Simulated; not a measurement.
NbAlB:
```
NbAlB
1.0
    1.65232    -7.30606     0.00000
    1.65232     7.30606     0.00000
    0.00000     0.00000     3.10470
Al B Nb
2 2 2
Direct
  0.69992   0.30008   0.25000
  0.30008   0.69992   0.75000
  0.46926   0.53074   0.75000
  0.53074   0.46926   0.25000
  0.08801   0.91199   0.75000
  0.91199   0.08801   0.25000
```

This is the PBEsol-relaxed structure.

**Question.** All from PBEsol (plane waves, PAW), unless another level is named. Estimate the electronic character.

**Answer.** metallic (no gap).

**Question.** And the density of states at the Fermi level?

**Answer.** 0.43 states/eV per atom (mean over ±0.08 eV).

**Question.** Next, the formation energy from the elements (no fitted shifts)?

**Answer.** -0.57 eV/atom.

Space group Cmcm. The start of the workflow was typed in or built on a structure type; neither database checked (COD, Materials Project) lists it. Its standing as an ambient phase is unchecked. Symmetry was held in the PBEsol relaxation; whether a distortion lowers the energy is not shown. The run is not spin-polarised. The references are the lowest solids computed at this level, not always the standard phases. Scalar-relativistic: spin–orbit coupling is off unless named, which matters more the heavier the elements.

Potentials: the earlier of the program's two PAW sets. The files were generated under PBE; for other functionals the program regenerates the frozen cores, and for LDA and PBEsol the local potential too.
